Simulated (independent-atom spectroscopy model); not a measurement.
**Electron backscattering and penetration of SnAu₅**

Material: SnAu₅, density 17.099 g/cm³ (from a cell in the Crystallography Open Database). Monte Carlo simulation with 6000 electron tracks, free-atom Dirac elastic cross sections and the Joy-Luo stopping power; no straggling, secondaries or channelling.

Beam tilt 0° from the normal.

```
beam (keV)  backscatter coefficient  mean exit energy / beam energy  depth holding 99 % of tracks (nm)  median deposition depth (nm)  radius holding 90 % of exits (nm)
         5                     0.46                            0.75                                 78                            22                                 36
        25                     0.47                            0.77                                830                           240                                420
        30                     0.48                            0.78                               1100                           320                                560
```

Run: 1.4 s of CPU time on 1 thread of Intel(R) Xeon(R) Processor @ 2.60GHz (shared host), peak memory 0.87 GiB.
